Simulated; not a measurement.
Given:

ZnSnP2:
```yaml
crystal:
  lattice:
    - [-2.82523, 2.82523, 5.66290]
    - [2.82523, -2.82523, 5.66290]
    - [2.82523, 2.82523, -5.66290]
  atoms:
    - { symbol: Zn, position: [0.75000, 0.25000, 0.50000] }
    - { symbol: Zn, position: [0.00000, 0.00000, 0.00000] }
    - { symbol: Sn, position: [0.25000, 0.75000, 0.50000] }
    - { symbol: Sn, position: [0.50000, 0.50000, 0.00000] }
    - { symbol: P, position: [0.10325, 0.12500, 0.47825] }
    - { symbol: P, position: [0.64675, 0.62500, 0.52175] }
    - { symbol: P, position: [0.37500, 0.89675, 0.02175] }
    - { symbol: P, position: [0.87500, 0.35325, 0.97825] }
```

This is the r²SCAN-relaxed structure. Cartesian axes are those of the cell as given.

Task: All from r²SCAN (plane waves, PAW), unless another level is named. Predict the band gap.

Result: 1.25 eV (direct).

Task: What about the HSE06 gap on the r²SCAN cell?

Result: 1.68 eV.

Task: And the formation energy from the elements (no fitted shifts)?

Result: -275 meV/atom.

Task: Next, the hole effective mass with spin–orbit coupling?

Result: 0.17 along x, 0.37 along z (mₑ).

Task: Give the valence-band maximum.

Result: at Γ.

Task: Give the weight of the conduction-edge state by species (Voronoi cells).

Result: P 51 %, Sn 29 %, Zn 20 %.

Space group I-42d (chalcopyrite). Symmetry was held in the r²SCAN relaxation. The references are the lowest solids computed at this level, not always the standard phases. Spin–orbit coupling is left out wherever it is not named.

Potentials: the later of the program's two PAW sets.
